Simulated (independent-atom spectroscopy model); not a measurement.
## X-ray reflectivity of CuO / SrTiO₃ / ZnSe / SiO₂ / GaAs

Model calculation of the specular X-ray reflectivity by Parratt recursion with Névot-Croce roughness and Henke factors; no beam divergence or background; θ is the grazing angle of incidence, not 2θ. Photon energy 10000 eV; layers from the top.

```csv
layer,density (g/cm³),thickness (nm),roughness of its top (nm)
CuO,5.73,25.2,0.85
SrTiO₃,4.69,14.7,0.69
ZnSe,5.06,41.4,0.32
SiO₂,2.19,3.03,0.96
GaAs,5.32,substrate,0.31
```

(θ (°), log₁₀ R): (0.060, -0.02), (0.070, -0.02), (0.080, -0.03), (0.090, -0.03), (0.100, -0.03), (0.110, -0.04), (0.120, -0.04), (0.130, -0.05), (0.140, -0.05), (0.150, -0.06), (0.160, -0.06), (0.170, -0.07), (0.180, -0.08), (0.190, -0.09), (0.200, -0.09), (0.210, -0.11), (0.220, -0.12), (0.230, -0.14), (0.240, -0.17), (0.250, -0.23), (0.260, -0.31), (0.270, -0.41), (0.280, -0.60), (0.290, -0.81), (0.300, -1.03), (0.310, -1.21), (0.320, -1.06), (0.330, -1.24), (0.340, -1.27), (0.350, -1.22), (0.360, -1.55), (0.370, -1.73), (0.380, -1.55), (0.390, -1.85), (0.400, -2.14), (0.410, -1.73), (0.420, -1.81), (0.430, -2.22), (0.440, -1.90), (0.450, -1.74)

The reflectivity stays below one half from 0.26° on. Away from its ends the grid shows 5 minima deeper than 0.02 in log₁₀ R, and log₁₀ R is -1.7 at 0.45°.
